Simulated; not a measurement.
Structure search for Tl₂S₃

All numbers below come from an electronic-structure code, DFT PBE, scalar-relativistic, plane waves, PAW. Settings: cutoff 420 eV, Γ-centred meshes spaced at most about 0.3 Å⁻¹, and about 0.25 Å⁻¹ or finer for metals (2π included), Gaussian smearing. No spin polarisation.

Energies over the elements count from the elements' standard structures at the same level, with no fitted energy shifts.

All energies are static (0 K, no zero-point motion). Larger cells and other orderings weren't all tried, so the list isn't exhaustive. The k mesh leaves some 4 meV/atom of noise in the energy of each metallic cell. Weakly bound directions are ill-defined at this level, which has no dispersion term (P321), and this can change margins and order among such cells. These runs have no spin–orbit coupling, which can matter for Tl. The zero gap of P-3m1 may come from the functional, which often closes small gaps. The reference form of S is held partly by dispersion forces, which this level lacks.

Invented guesses were relaxed alike, and ends that match in structure were merged. ΔE counts from the first row. Coordination counts S atoms around Tl (those within 1.25 times the shortest such distance or 1.15 times the sum of covalent radii; a plus sign parts nearer from farther groups; the shortest distance is added where it is long for a bond). The ends were matched against large subsets of the Crystallography Open Database and the Materials Project, so a missing match doesn't prove that a structure is unreported.

| # | reached from | type and space group | atoms | Å³/atom | coordination | ΔE (meV/atom) | gap on mesh (eV) | in databases |
| --- | --- | --- | --- | --- | --- | --- | --- | --- |
| 1 | Mg2C3 type (C2/m) | C2/m (No. 12) | 5 | 25.2 | Tl 5+1 | 0 | 0.00 | no match |
| 2 | random cell | P4/mmm (No. 123) | 5 | 27.8 | Tl 4+4 from 3.0 Å | 164 | 0.00 | no match |
| 3 | Ce2O3 type (P321) | P321 (No. 150) | 5 | 31.3 | Tl 3 | 188 | 0.00 | no match |
| 4 | random cell | P4/mmm (No. 123) | 5 | 31.5 | Tl 4+4 from 3.1 Å | 270 | 0.00 | no match |
| 5 | Si2Rh3 type (P-3m1) | P-3m1 (No. 164) | 5 | 25.1 | Tl 3+5 | 271 | 0.00 | no match |

The lowest: Space group C2/m (No. 12), monoclinic, a = 6.346 Å, b = 5.661 Å, c = 7.080 Å, β = 98.2°. Tl has 5 S at 2.84–3.03 Å and 3 S at 3.42–3.59 Å; S on a site of symmetry m has 1 S at 2.40 Å, 4 Tl at 2.84–3.03 Å and 1 Tl at 3.42 Å; S on a site of symmetry 2/m is surrounded by 2 S at 2.40 Å, 2 Tl at 2.89 Å and 4 Tl at 3.59 Å. Its energy over the elements is −0.01 eV/atom. The formation energy is too near zero to say whether this cell lies below the elements. An observed structure of this formula, if there is one, may be missing.

```cif
data_structure
_symmetry_space_group_name_H-M 'C2/m'
_symmetry_Int_Tables_number 12
_cell_length_a 6.3462
_cell_length_b 5.6609
_cell_length_c 7.0797
_cell_angle_alpha 90.000
_cell_angle_beta 98.190
_cell_angle_gamma 90.000
_cell_volume 251.75
loop_
_atom_site_label
_atom_site_type_symbol
_atom_site_symmetry_multiplicity
_atom_site_Wyckoff_symbol
_atom_site_fract_x
_atom_site_fract_y
_atom_site_fract_z
_atom_site_occupancy
Tl1 Tl 4 i 0.70728 0.50000 0.77812 1
S1 S 4 i 0.24782 0.50000 0.78984 1
S2 S 2 d 0.00000 0.50000 0.50000 1
```

The second: Space group P4/mmm (No. 123), tetragonal, a = 5.452 Å, c = 4.672 Å. Tl has 4 S at 3.05 Å and 4 S at 3.59 Å; S on a site of symmetry 4mm has 1 S at 1.94 Å, 1 S at 2.73 Å, 4 Tl at 3.05 Å and 4 S at 3.98 Å; around S on a site of symmetry 4/mmm lie 8 Tl at 3.59 Å and 8 S at 3.98 Å (long contacts). Counting S atoms around Tl, the first has Tl 5+1 and the second has Tl 4+4 from 3.0 Å. The first holds S–S units of three or more atoms (shortest 2.40 Å); the second holds S–S pairs (shortest 1.94 Å). Cells relaxed within their symmetry can be saddle points. Some structure types and database cells were kept out of the candidates from the start, so a known form may be missing.
